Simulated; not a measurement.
LiAg:
```
CELL_PARAMETERS angstrom
      3.17746     0.00000     0.00000
      0.00000     3.17746     0.00000
      0.00000     0.00000     3.17746
ATOMIC_POSITIONS crystal
  Li 0.00000 0.00000 0.00000
  Ag 0.50000 0.50000 0.50000
```

Relaxed with PBE. Special points in fractions of this cell's reciprocal vectors: Γ (0.000, 0.000, 0.000); X (0.000, 0.500, 0.000); M (0.500, 0.500, 0.000); R (0.500, 0.500, 0.500).

Q: List the band energies nearest the Fermi level at these points for PBE in a plane-wave PAW code.

A: In eV from the Fermi level; about four levels below and three above (degenerate sets whole), none deeper than 8.9 eV; points with the same levels are listed once.

| k | below | above |
|---|---|---|
| Γ | -5.30 -5.30 -3.93 -3.93 -3.93 | 6.77 6.77 6.77 |
| X | -4.45 -4.45 -3.89 -1.69 -1.36 | 11.29 11.29 11.37 |
| M | -4.94 -4.32 -4.32 -3.48 | 0.11 0.11 2.32 |
| R | -5.30 -5.30 -5.30 -3.45 -3.45 | 4.30 4.30 4.30 |

Space group Pm-3m (CsCl type). The workflow started from an entry of the Crystallography Open Database (COD). Whether it is the stable phase at ambient conditions was not checked. Symmetry was held in the PBE relaxation; whether a distortion lowers the energy is not shown. No spin polarisation was allowed. Scalar-relativistic: spin–orbit coupling is off unless named, which matters more the heavier the elements.

Potentials: the later of the program's two PAW sets.
